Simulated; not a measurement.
Given:

CoSn:
Space group P6/mmm (No. 191); a = 5.2419 Å, b = 5.2419 Å, c = 4.1869 Å, α = 90.00°, β = 90.00°, γ = 120.00°

| atom | site | symmetry | x | y | z |
|---|---|---|---|---|---|
| Co | 3f | mmm | 0.0000 | 0.5000 | 0.0000 |
| Sn | 1a | 6/mmm | 0.0000 | 0.0000 | 0.0000 |
| Sn | 2d | -6m2 | 0.3333 | 0.6667 | 0.5000 |

This is the r²SCAN-relaxed structure.

Q: All from r²SCAN (plane waves, PAW), unless another level is named. Predict the density of states at the Fermi level.

A: 0.38 states/eV per atom (mean over ±0.08 eV).

Q: What about the formation energy from the elements (no fitted shifts)?

A: 0.064 eV/atom.

Symmetry was held in the r²SCAN relaxation; of distortions, only those at the zone centre were tested. The workflow began spin-polarised and lost its moments. Axis ratios of metals converge slowly with the k-mesh, so a and c are less sure than the volume. The references are the lowest solids computed at this level, not always the standard phases. Spin–orbit coupling is left out wherever it is not named.

Potentials: the later of the program's two PAW sets.
